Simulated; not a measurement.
CsGeI$_{3}$:
```cif
data_CsGeI3
_chemical_formula_sum 'Cs1 Ge1 I3'
_space_group_name_H-M_alt 'P 1'
_space_group_IT_number 1
_cell_length_a 6.10052
_cell_length_b 6.10052
_cell_length_c 6.10052
_cell_angle_alpha 88.385
_cell_angle_beta 88.385
_cell_angle_gamma 88.385
loop_
_space_group_symop_operation_xyz
  'x, y, z'
loop_
_atom_site_label
_atom_site_type_symbol
_atom_site_fract_x
_atom_site_fract_y
_atom_site_fract_z
_atom_site_occupancy
Cs1 Cs 0.59721 0.59721 0.59721 1
Ge1 Ge 0.12672 0.12672 0.12672 1
I1 I 0.09035 0.09035 0.58338 1
I2 I 0.09035 0.58338 0.09035 1
I3 I 0.58338 0.09035 0.09035 1
```

Relaxed with PBE.

Task: Which orbitals make up the states near the band edges in PBE (plane waves, PAW)?

Result: Top 1 eV of the valence band: I 5p 73 %, Ge 4s 15 %, Ge 4p 10 %. Bottom 1 eV of the conduction band: Ge 4p 68 %, I 5p 19 %, outside the projected shells 5 %. Projections are on Löwdin-orthogonalised atomic valence shells; empty p or d shells of many metals are not among them.

Task: Tabulate the density of states.

Result: States/eV per cell of 5 atoms, in 0.25 eV bins, energy from the valence-band maximum.

| E (eV) | total | I 5p | Ge 4p | Ge 4s |
|---|---|---|---|---|
| -7.86 | 1.98 | 0.47 | 0.02 | 1.26 |
| -7.61 | 2.51 | 0.53 | 0.02 | 1.66 |
| -7.36 | 1.96 | 0.35 | 0.02 | 1.35 |
| -7.11 | 0.63 | 0.09 | 0.01 | 0.45 |
| -6.86 | 0.02 | 0.00 | 0.00 | 0.02 |
| -6.61 | 0.00 | 0.00 | 0.00 | 0.00 |
| -6.36 | 0.00 | 0.00 | 0.00 | 0.00 |
| -6.11 | 0.00 | 0.00 | 0.00 | 0.00 |
| -5.86 | 0.00 | 0.00 | 0.00 | 0.00 |
| -5.61 | 0.00 | 0.00 | 0.00 | 0.00 |
| -5.36 | 0.00 | 0.00 | 0.00 | 0.00 |
| -5.11 | 0.00 | 0.00 | 0.00 | 0.00 |
| -4.86 | 0.00 | 0.00 | 0.00 | 0.00 |
| -4.61 | 0.00 | 0.00 | 0.00 | 0.00 |
| -4.36 | 0.00 | 0.00 | 0.00 | 0.00 |
| -4.11 | 0.00 | 0.00 | 0.00 | 0.00 |
| -3.86 | 3.39 | 2.23 | 1.12 | 0.01 |
| -3.61 | 4.28 | 2.82 | 1.36 | 0.02 |
| -3.36 | 2.48 | 1.67 | 0.72 | 0.03 |
| -3.11 | 2.50 | 1.72 | 0.63 | 0.05 |
| -2.86 | 4.16 | 3.11 | 0.70 | 0.08 |
| -2.61 | 6.07 | 4.95 | 0.55 | 0.09 |
| -2.36 | 3.29 | 2.95 | 0.20 | 0.01 |
| -2.11 | 6.66 | 6.21 | 0.26 | 0.03 |
| -1.86 | 6.66 | 6.45 | 0.07 | 0.02 |
| -1.61 | 10.05 | 9.52 | 0.26 | 0.11 |
| -1.36 | 10.53 | 10.05 | 0.22 | 0.11 |
| -1.11 | 7.56 | 6.90 | 0.27 | 0.29 |
| -0.86 | 2.91 | 2.26 | 0.24 | 0.35 |
| -0.61 | 1.22 | 0.79 | 0.15 | 0.25 |
| -0.36 | 0.24 | 0.14 | 0.03 | 0.06 |
| -0.11 | 0.00 | 0.00 | 0.00 | 0.00 |
| 0.14 | 0.00 | 0.00 | 0.00 | 0.00 |
| 0.39 | 0.00 | 0.00 | 0.00 | 0.00 |
| 0.64 | 0.00 | 0.00 | 0.00 | 0.00 |
| 0.89 | 0.00 | 0.00 | 0.00 | 0.00 |
| 1.14 | 0.05 | 0.01 | 0.03 | 0.00 |
| 1.39 | 0.52 | 0.09 | 0.35 | 0.02 |
| 1.64 | 2.04 | 0.39 | 1.39 | 0.04 |
| 1.89 | 2.66 | 0.52 | 1.81 | 0.04 |
| 2.14 | 1.52 | 0.34 | 1.00 | 0.03 |
| 2.39 | 1.50 | 0.36 | 0.95 | 0.03 |
| 2.64 | 1.73 | 0.46 | 1.06 | 0.03 |
| 2.89 | 1.93 | 0.52 | 1.15 | 0.03 |
| 3.14 | 1.61 | 0.41 | 0.86 | 0.02 |
| 3.39 | 1.63 | 0.40 | 0.77 | 0.02 |
| 3.64 | 2.04 | 0.52 | 0.94 | 0.02 |
| 3.89 | 3.13 | 0.75 | 1.29 | 0.01 |
| 4.14 | 4.19 | 0.79 | 1.27 | 0.01 |
| 4.39 | 5.31 | 0.74 | 1.02 | 0.00 |
| 4.64 | 5.30 | 0.38 | 0.30 | 0.00 |
| 4.89 | 6.92 | 0.19 | 0.21 | 0.01 |
| 5.14 | 8.61 | 0.18 | 0.24 | 0.01 |
| 5.39 | 6.93 | 0.14 | 0.17 | 0.00 |
| 5.64 | 3.87 | 0.06 | 0.07 | 0.00 |
| 5.89 | 7.32 | 0.10 | 0.06 | 0.00 |

Space group R3m. The workflow started from a Materials Project entry (that database holds measured and hypothetical structures alike); the Crystallography Open Database files this formula in space group No. 160, but the cells were not matched. Whether it is the stable phase at ambient conditions was not checked. Symmetry was held in the PBE relaxation; whether a distortion lowers the energy is not shown. Scalar-relativistic: spin–orbit coupling is off unless named, which matters more the heavier the elements.

Potentials: the later of the program's two PAW sets.
